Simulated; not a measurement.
MgF2 in space group Pa-3 (No. 205; Mg on 4a, F on 8c) under volume change, the unnamed program at the r²SCAN level (PAW), atoms relaxed at each volume in a fixed cubic cell.

| V (Å³/atom) | E − E(relaxed) (meV/atom) | P (GPa) | gap on the k-mesh (eV) |
|---|---|---|---|
| 9.116 | 34.7 | 13.37 | 8.81 |
| 9.417 | 14.6 | 8.19 | 8.53 |
| 9.717 | 3.5 | 3.82 | 8.28 |
| 10.018 | 0.0 | 0.02 | 8.03 |
| 10.318 | … | … | … |
| 10.619 | 11.7 | -5.98 | 7.58 |
| 10.919 | … | … | … |

Question: What belongs in the gaps?

Answer: 
- 10.318, E − E(relaxed) (meV/atom): 3.1
- 10.318, P (GPa): -3.21
- 10.318, gap on the k-mesh (eV): 7.80
- 10.919, E − E(relaxed) (meV/atom): 25.0
- 10.919, P (GPa): -8.29
- 10.919, gap on the k-mesh (eV): 7.38

Question: What does a third-order Birch–Murnaghan fit give for V₀, B₀ and B′?

Answer: V₀ = 10.02 Å³/atom, B₀ = 116 GPa, B′ = 4.2.

Question: How does the gap respond to pressure near equilibrium?

Answer: dE_g/d ln V ≈ -7.9 eV, so dE_g/dP = −(dE_g/d ln V)/B₀ ≈ 68 meV/GPa (for the gap sampled on this mesh).

The first step of the workflow began from a Materials Project structure, measured or hypothetical; the Crystallography Open Database copy checked does not list it. It is not the phase usual at ambient conditions (space group No. 136). Symmetry was held in the r²SCAN relaxation; its stability against distortions is not shown here.

Potentials: the later of the program's two PAW sets.
